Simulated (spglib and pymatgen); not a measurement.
Given:

```
CELL_PARAMETERS angstrom
     -1.25312     1.25312     1.25312
      1.25312    -1.25312     1.25312
      1.25312     1.25312    -1.25312
ATOMIC_POSITIONS crystal
  Be 0.00000 0.00000 0.00000
```

### Question
Find the space group, the conventional cell and the occupied Wyckoff positions.

### Answer
Cubic, point group m-3m, Pearson symbol cI2, bcc (W type) structure; the primitive cell holds 1 atom. Sites, in one of the equivalent choices of origin:

Space group Im-3m (No. 229); a = b = c = 2.5062 Å, α = β = γ = 90.00°

```json
[
 {"atom": "Be", "site": "2a", "symmetry": "m-3m", "x": "0.0000", "y": "0.0000", "z": "0.0000"}
]
```

Coordinates from mp-20 of the Materials Project (computed, not measured). (spglib and pymatgen; tolerance 0.01 Å.)
